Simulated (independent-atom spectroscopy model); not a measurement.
## DyB₁₂: microprobe k-ratios

Material: DyB₁₂, density 4.625 g/cm³ (from a DFT-relaxed cell). Simulated microprobe data: single-scattering Monte Carlo (8000 tracks, Dirac elastic cross sections, Joy-Luo stopping), k-ratios against notional pure-element standards, absorption on the way out, no fluorescence or Coster-Kronig feeding. H to Be give no line. Absorption of lines under 1 keV comes from tables that are poor there, so their k-ratios are uncertain by tens of per cent; lines near an edge of the matrix are ill-defined too.

Beam 20 keV at normal incidence, take-off angle 40°.

| line | mass share (%) | k-ratio | k / mass fraction | escaping fraction | mean depth (nm) |
| --- | --- | --- | --- | --- | --- |
| Dy Lα | 55.6 | 0.458 | 0.82 | 0.96 | 480 |
| B Kα | 44.4 | 0.232 | 0.52 | 0.07 | 630 |

Run: 0.78 s of CPU time on 1 thread of Intel(R) Xeon(R) Processor @ 2.60GHz (shared host), peak memory 0.87 GiB. The time includes the standards where they had not yet been cached.
